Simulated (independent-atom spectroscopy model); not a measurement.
**X-ray reflectivity of SrTiO₃ / Si**

Simulated: specular X-ray reflectivity by Parratt recursion with Névot-Croce roughness and Henke factors; no beam divergence or background; θ is the grazing angle of incidence, not 2θ. Photon energy 8047.8 eV; layers from the top.

| layer | density (g/cm³) | thickness (nm) | roughness of its top (nm) |
| --- | --- | --- | --- |
| SrTiO₃ | 5.11 | 6.4 | 0.97 |
| Si | 2.33 | substrate | 0.77 |

| θ (°) | log₁₀ R |
| --- | --- |
| 0.1 | -0.01 |
| 0.15 | -0.02 |
| 0.2 | -0.04 |
| 0.25 | -0.30 |
| 0.3 | -0.55 |
| 0.35 | -0.78 |
| 0.4 | -1.03 |
| 0.45 | -1.30 |
| 0.5 | -1.59 |
| 0.55 | -1.92 |
| 0.6 | -2.30 |
| 0.65 | -2.74 |
| 0.7 | -3.29 |
| 0.75 | -3.86 |
| 0.8 | -3.87 |
| 0.85 | -3.65 |
| 0.9 | -3.53 |
| 0.95 | -3.51 |
| 1 | -3.56 |
| 1.05 | -3.67 |
| 1.1 | -3.82 |
| 1.15 | -4.02 |
| 1.2 | -4.27 |
| 1.25 | -4.59 |
| 1.3 | -5.01 |
| 1.35 | -5.62 |
| 1.4 | -6.96 |
| 1.45 | -6.55 |
| 1.5 | -5.93 |
| 1.55 | -5.71 |
| 1.6 | -5.65 |
| 1.65 | -5.67 |
| 1.7 | -5.76 |
| 1.75 | -5.89 |
| 1.8 | -6.07 |
| 1.85 | -6.30 |
| 1.9 | -6.58 |
| 1.95 | -6.91 |
| 2 | -7.28 |
| 2.05 | -7.65 |

The reflectivity stays below one half from 0.3° on. Away from its ends the grid shows 2 minima deeper than 0.02 in log₁₀ R, and log₁₀ R is -7.7 at 2.05°.
